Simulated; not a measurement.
# SnTe: stiffness from a series of strains

```
CELL_PARAMETERS angstrom
0.00000 3.15650 3.15650
3.15650 0.00000 3.15650
3.15650 3.15650 0.00000
ATOMIC_POSITIONS crystal
Sn 0.00000 0.00000 0.00000
Te 0.50000 0.50000 0.50000
```

Atoms are numbered in the order listed.

The conventional cell has a = 6.313 Å, b = 6.313 Å, c = 6.313 Å, α = 90.00°, β = 90.00°, γ = 90.00°. Sn (atom 1) is surrounded by 6 Te at 3.16 Å. Te (atom 2) is surrounded by 6 Sn at 3.16 Å.

The cell is COD entry 9008726, as deposited and not checked against the literature; nothing was relaxed.

No spin–orbit coupling, which matters for the heavy atoms here.

Method: DFT, PBEsol, all-electron LAPW, scalar-relativistic.

Settings: a Γ-centred 11×11×11 k mesh, Fermi–Dirac smearing of 0.08 eV, basis error target 0.25 meV/atom, no spin polarisation.

The strain is applied along the Cartesian axes of the cell as listed (the other components stay zero). Fractional coordinates are held (clamped ions).

σ is the change of stress from the unstrained cell, whose pressure is -0.53 GPa (positive in compression); in σ tension is positive, so slopes are stress–strain coefficients at that pressure.

Only quantities that a quadratic follows smoothly over the whole series are listed; rougher ones are left out.

```
    εzz  σzz (GPa)  σxx (GPa)
-0.0200      -2.93      -0.03
-0.0100      -1.38      -0.02
 0.0000       0.00       0.00
 0.0200       2.29       0.05
```

Fit the series and read off the stiffness at zero strain.

Least-squares fits y = p0 + p1 x + p2 x² to the rows give σzz (GPa): p1 = 130, p2 = -800; σxx (GPa): p1 = 2.02, p2 = 27. So C11 = 130 GPa and C12 = 2 GPa, which gives B = (C11 + 2 C12)/3 = 45 GPa.

One run, at εzz = 0.0100, is withheld. Predict its row.

The fits give 1.23, 0.02; the run gave 1.22, 0.02.

Time and hardware: 5 timed runs behind this (inputs of 2 atoms) took 28 to 31 s of wall time each (median 29 s), on one thread of Intel Xeon Platinum 8488C (Sapphire Rapids). Launch command: `dft run input.yaml --threads 1 --pin off --max-ram 3072MiB --backend cpu --events-out ev --progress --plain --runs-dir out`. The hosts were shared, so the times are rough. The program was a development build.
